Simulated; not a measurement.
**RaTe in the CsCl-type structure, explained**

The computed numbers are results of r²SCAN, scalar-relativistic (no spin polarisation) in a plane-wave PAW code at 600 eV, 6×6×6 k-mesh, Gaussian smearing of 0.05 eV. The datasets are the program's generated set soft_2.

This is a trial structure: the heavier alkaline earths' oxides and chalcogenides take the rock-salt structure.

The relaxed structure (symmetry read at 0.01 Å). The structure is cubic, space group Pm-3m (No. 221). The conventional cell has a = 4.345 Å, b = 4.345 Å, c = 4.345 Å, α = 90.00°, β = 90.00°, γ = 90.00°. Ra (site symmetry m-3m) has 8 Te at 3.76 Å as nearest neighbours. Around Te (site symmetry m-3m) lie 8 Ra at 3.76 Å. (Shells end 15 % past the nearest neighbour.)

Should it be a metal or an insulator?

Formal charges Ra²⁺, Te²⁻ balance and leave closed shells on every ion, so a band insulator is expected, and the gap is 1.61 eV.

What fixes the bond lengths?

Shannon's ionic radii give a check on the bond lengths: Ra²⁺ with 8 neighbours 1.48 Å + Te²⁻ 2.21 Å (six-fold value) = 3.69 Å against a computed mean of 3.76 Å. Sums and bonds agree within 3 %, so ion sizes set the bond lengths.

How ionic is it?

Bader charges against formal ones: Ra +1.43 (+2), Te −1.43 (−2). The cations give up 71 % of the formal charge; Bader charges stay under formal ones because the anions' density reaches into the cations' basins.

How stiff is it, in energy terms?

B0·V0 = 32.0 GPa × 41.03 Å³ = 8.20 eV/atom sets the scale: near the minimum ΔE ≈ ½ B0 V0 x², with x = V/V0 − 1, and a pressure of 0.3 GPa squeezes the volume by about 1 %. At the ends of the curve: x = −4.0 % predicts 6.6 meV/atom and the run gives 7.1; x = +7.0 % predicts 20.0 meV/atom and the run gives 17.7. The lopsidedness is anharmonic: atoms resist being pushed together more than being pulled apart.

Which Debye temperature follows from the elastic moduli?

K = 32 GPa and G = 17.0 GPa (Hill). With a density of 7.156 g/cm³ (mean mass 176.8 u, 41.03 Å³/atom), K = 32.0 and G = 17.00 GPa from the unrounded constants, v_l = √((K + 4G/3)/ρ) = 2760 m/s and v_t = √(G/ρ) = 1540 m/s. The mean [(1/v_l³ + 2/v_t³)/3]^(−1/3) is 1720 m/s, and θ_D = (ħ/k_B)(6π²/V)^(1/3) v_m ≈ 148 K, with V the volume an atom.

All results together:

- Volume: 41.03 Å³/atom
- Band gap: 1.61 eV
- Smallest direct gap: 1.61 eV
- Bader charges: Ra 1.43; Te -1.43 e
- Formation energy from the elements (0 K, uncorrected): -1.87 eV/atom
- Bulk modulus (Birch–Murnaghan): 32 GPa
- Pressure derivative B0′: 4.4
- Shear modulus (Hill): 17.0 GPa
- Young's modulus: 43 GPa
- Poisson's ratio: 0.27
- Elastically stable: yes

Kohn–Sham gaps of semilocal functionals lie under measured ones, often by a third or more. These numbers lack spin–orbit coupling.

Wall times with 2 atoms in the input, where recorded: r2SCAN single point (6 runs), 3.9 to 17 s each; r2SCAN elastic-constant run, 33 s. They ran on 2 threads of Arm Neoverse V2. Launch command: `dft run input.yaml --threads 2 --pin off --max-ram 3072MiB --backend cpu --events-out ev --progress --plain --runs-dir out`. The times give a sense of scale, and aren't a controlled comparison. The hosts were shared, so the times are rough. The program was a development build.
